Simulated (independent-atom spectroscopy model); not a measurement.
# X-ray reflectivity of Bi₂Se₃ / GaN

Model calculation of the specular X-ray reflectivity by Parratt recursion with Névot-Croce roughness and Henke factors; no beam divergence or background; θ is the grazing angle of incidence, not 2θ. Photon energy 10000 eV; layers from the top.

```
 layer  density (g/cm³)  thickness (nm)  roughness of its top (nm)
Bi₂Se₃             6.35            38.7                       0.65
   GaN             6.15       substrate                       0.33
```

(θ (°), log₁₀ R): (0.070, -0.02), (0.090, -0.02), (0.110, -0.03), (0.130, -0.03), (0.150, -0.04), (0.170, -0.05), (0.190, -0.06), (0.210, -0.07), (0.230, -0.10), (0.250, -0.18), (0.270, -0.49), (0.290, -0.90), (0.310, -1.05), (0.330, -1.32), (0.350, -1.47), (0.370, -1.56), (0.390, -1.76), (0.410, -1.90), (0.430, -1.94), (0.450, -2.06), (0.470, -2.23), (0.490, -2.31), (0.510, -2.34), (0.530, -2.44), (0.550, -2.60), (0.570, -2.66), (0.590, -2.67), (0.610, -2.76), (0.630, -2.92), (0.650, -2.98), (0.670, -2.98), (0.690, -3.04), (0.710, -3.19), (0.730, -3.28), (0.750, -3.27), (0.770, -3.30), (0.790, -3.43), (0.810, -3.56), (0.830, -3.56), (0.850, -3.55), (0.870, -3.65), (0.890, -3.80), (0.910, -3.84), (0.930, -3.81), (0.950, -3.86), (0.970, -4.01), (0.990, -4.12), (1.010, -4.08), (1.030, -4.08), (1.050, -4.20)

The reflectivity stays below one half from 0.27° on. Away from its ends the grid shows 2 minima deeper than 0.02 in log₁₀ R, and log₁₀ R is -4.2 at 1.05°.
